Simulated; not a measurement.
Relaxed candidate structures of GaN:

**A**
```xyz
8
Lattice="1.5907 0.9184 10.3796 -1.5907 0.9184 10.3796 0.0000 -1.8368 10.3796" Properties=species:S:1:pos:R:3 pbc="T T T"
Ga     0.0000     0.0000    26.9045
Ga     0.0000     0.0000     0.9516
Ga     0.0000     0.0000    13.9288
Ga     0.0000     0.0000     8.7375
N      0.0000     0.0000    24.9534
N      0.0000     0.0000    30.1413
N      0.0000     0.0000    11.9780
N      0.0000     0.0000     6.7880
```

**B**
```
GaN
1.0
    2.93978     0.00000     0.00000
   -1.46989     2.54592     0.00000
    0.00000     0.00000     2.65533
Ga N
1 1
Direct
  0.00000   0.00000   0.00000
  0.33333   0.66667   0.50000
```

**C**
```cif
data_GaN
_chemical_formula_sum 'N1 Ga1'
_space_group_name_H-M_alt 'P 1'
_space_group_IT_number 1
_cell_length_a 2.98361
_cell_length_b 2.98361
_cell_length_c 2.98361
_cell_angle_alpha 60.000
_cell_angle_beta 60.000
_cell_angle_gamma 60.000
loop_
_space_group_symop_operation_xyz
  'x, y, z'
loop_
_atom_site_label
_atom_site_type_symbol
_atom_site_fract_x
_atom_site_fract_y
_atom_site_fract_z
_atom_site_occupancy
N1 N 0.00000 0.00000 0.00000 1
Ga1 Ga 0.50000 0.50000 0.50000 1
```

**D**
```
CELL_PARAMETERS angstrom
      3.12514     0.00000     0.00000
     -1.56257     2.70645     0.00000
      0.00000     0.00000     7.35867
ATOMIC_POSITIONS crystal
  Ga 0.50000 0.50000 0.16667
  Ga 0.50000 0.00000 0.50000
  Ga 0.00000 0.50000 0.83333
  N  0.50000 0.50000 0.66667
  N  0.50000 0.00000 0.00000
  N  0.00000 0.50000 0.33333
```

**E**
```
CELL_PARAMETERS angstrom
      2.96874     0.00000     0.00000
     -1.48437     2.57101     0.00000
      0.00000     0.00000     5.04094
ATOMIC_POSITIONS crystal
  Ga 0.00000 0.00000 0.00000
  Ga 0.00000 0.00000 0.50000
  N  0.33333 0.66667 0.25000
  N  0.66667 0.33333 0.75000
```

Q: Put the candidates in order of energy per atom, lowest first, for PBEsol (plane waves to 420 eV, PAW, scalar-relativistic).

A: A (reference), D (+0.348 eV/atom), C (+0.425 eV/atom), E (+0.563 eV/atom), B (+0.92 eV/atom)

Q: Which candidates are metallic at this level, and what gaps do the others have?

A: No gap: B. A: 1.78 eV (no spin-orbit coupling); C: 0.54 eV (no spin-orbit coupling); D: 1.47 eV (no spin-orbit coupling); E: 1.21 eV (no spin-orbit coupling).

The lowest structure calculated, P6₃mc, hP4, wurtzite type, is not among these; it lies under 0.01 eV/atom below the lowest of them.  1 generated cell of layers, chains or molecules, poorly bound without dispersion, is left out. Each run could gain symmetry but not lose that of its start, so entries can be saddle points. From databases, or of a type measured for this composition: Fm-3m, cF8, rock salt type; the others are generated cells (placed on structure types, drawn at random, substituted or restacked) that were not matched to a known phase here. Static energies at zero pressure. The runs use different k-meshes, so differences are rounded accordingly. No spin polarisation in the result.
